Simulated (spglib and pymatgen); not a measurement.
# CeS in Fm-3m

Space group Fm-3m (No. 225); a = b = c = 5.683 Å, α = β = γ = 90.00°

```tsv
atom	site	symmetry	x	y	z
Ce	4a	m-3m	0.0000	0.0000	0.0000
S	4b	m-3m	0.5000	0.5000	0.5000
```

**Question.** What layers does a cut along (001) meet, and what is the surface unit cell?

**Answer.** Surface mesh 4.019 Å × 4.019 Å, angle 90.0°, area 16.15 Å². The stacking repeats (up to a lateral shift) every 2.842 Å. Layers (atoms within 0.1 Å grouped), per mesh:

| layer | height (Å) | atoms | gap to next (Å) |
|---|---|---|---|
| 1 | 0.00 | Ce S | 2.84 |

Coordinates from mp-1096 of the Materials Project (computed, not measured). Analysis: spglib and pymatgen, 0.01 Å.
